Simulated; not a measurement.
**Al₂O and its competing phases**

The calculation used DFT PBE, scalar-relativistic, plane waves, PAW. All cells share a 420 eV cutoff and Γ-centred k meshes spaced at most about 0.3 Å⁻¹ (about 0.25 or finer for metals, 2π included). No spin polarisation.

The zero of energy is the elements' standard structures at the same level (O₂ as a molecule); no fitted shifts are applied.

Temperature and zero-point effects are left out. Weakly bound directions are ill-defined at this level, which has no dispersion term (Al2O P4/mmm).

The competitors are the elements and 4 reference phases of this chemical system (from databases or known types: Al11O18, Al2O, Al2O3, AlO2), relaxed at the same level; some compounds that the Crystallography Open Database lists (AlO) aren't among them, so the margin is a lower bound.

The candidate was reached from: Fe2Si type (P4/mmm).

```
CELL_PARAMETERS angstrom
2.63725 0.00000 0.00000
0.00000 2.63725 0.00000
0.00000 0.00000 14.36106
ATOMIC_POSITIONS crystal
Al 0.00000 0.00000 0.83994
Al 0.00000 0.00000 0.16006
Al 0.00000 0.00000 0.50000
Al 0.50000 0.50000 0.00000
O 0.50000 0.50000 0.20391
O 0.50000 0.50000 0.79609
```

The lowest competing mixture at this composition:

```json
{"phase": "Al", "space group": "-", "source": "element", "share of atoms": "0.4444", "ΔE_f (eV/atom)": "0.000"}
{"phase": "Al2O3", "space group": "R-3c (No. 167)", "source": "Materials Project", "share of atoms": "0.5556", "ΔE_f (eV/atom)": "-2.978"}
```

Question: What are the hull's energy here, the candidate's formation energy and its margin?

Answer: The hull lies at -1.655 eV/atom, the weighted sum of the last column. The candidate has -1.026 eV/atom, which is at least 0.63 eV/atom above it. The candidate matches no cell in the subsets of the Crystallography Open Database and the Materials Project at hand. The margin is far too high for a likely synthesis. The Crystallography Open Database lists this formula in another space group (No. 225).
